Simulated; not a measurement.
Data:

Fe₃Ge:
```cif
data_Fe3Ge
_chemical_formula_sum 'Fe3 Ge1'
_space_group_name_H-M_alt 'P 1'
_space_group_IT_number 1
_cell_length_a 3.66246
_cell_length_b 3.66246
_cell_length_c 3.66246
_cell_angle_alpha 90.000
_cell_angle_beta 90.000
_cell_angle_gamma 90.000
loop_
_space_group_symop_operation_xyz
  'x, y, z'
loop_
_atom_site_label
_atom_site_type_symbol
_atom_site_fract_x
_atom_site_fract_y
_atom_site_fract_z
_atom_site_occupancy
Fe1 Fe 0.00000 0.50000 0.50000 1
Fe2 Fe 0.50000 0.00000 0.50000 1
Fe3 Fe 0.50000 0.50000 0.00000 1
Ge1 Ge 0.00000 0.00000 0.00000 1
```
The run is spin-polarised.

This is the r²SCAN-relaxed structure.

Q: All from r²SCAN in a plane-wave PAW code, unless another level is named. Estimate the magnetic order.

A: ferromagnetic.

Q: Next, the Bader charges?

A: Fe +0.16, Ge -0.49 e.

Space group Pm-3m (Cu3Au type). The workflow started from a Materials Project entry (that database holds measured and hypothetical structures alike); the Crystallography Open Database copy checked does not list it. COD files the formula under space group No. 194, so this cell is another polymorph or a model. Whether it is the stable phase at ambient conditions was not checked. Symmetry was held in the r²SCAN relaxation; whether a distortion lowers the energy is not shown. The final state is ferromagnetic, chosen from 4 collinear starts compared on coarse meshes (ties went to the first, and starts can fall back to one state), not a proven ground state. Other orbital occupations within this spin state were not tried. For itinerant 3d metals, meta-GGAs of the SCAN family and hybrids are commonly reported to give too large moments.

Potentials: the later of the program's two PAW sets.
